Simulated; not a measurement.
Input:

GaN:
Space group P6₃/mmc (No. 194); a = 2.9672 Å, b = 2.9672 Å, c = 5.0327 Å, α = 90.00°, β = 90.00°, γ = 120.00°

```tsv
atom	site	symmetry	x	y	z
Ga	2a	-3m.	0.0000	0.0000	0.0000
N	2c	-6m2	0.3333	0.6667	0.2500
```

This is the r²SCAN-relaxed structure.

Q: All from the unnamed program at the r²SCAN level (PAW), unless another level is named. Predict the Bader charges.

A: Ga +1.71, N -1.71 e.

Space group P6_3/mmc (NiAs type). The start of the workflow was typed in or built on a structure type; the Crystallography Open Database copy checked does not list it. It is not the phase usual at ambient conditions (space group No. 186, 216). The r²SCAN relaxation kept the symmetry of its start; whether a distortion lowers the energy is not shown.

Potentials: the later of the program's two PAW sets.
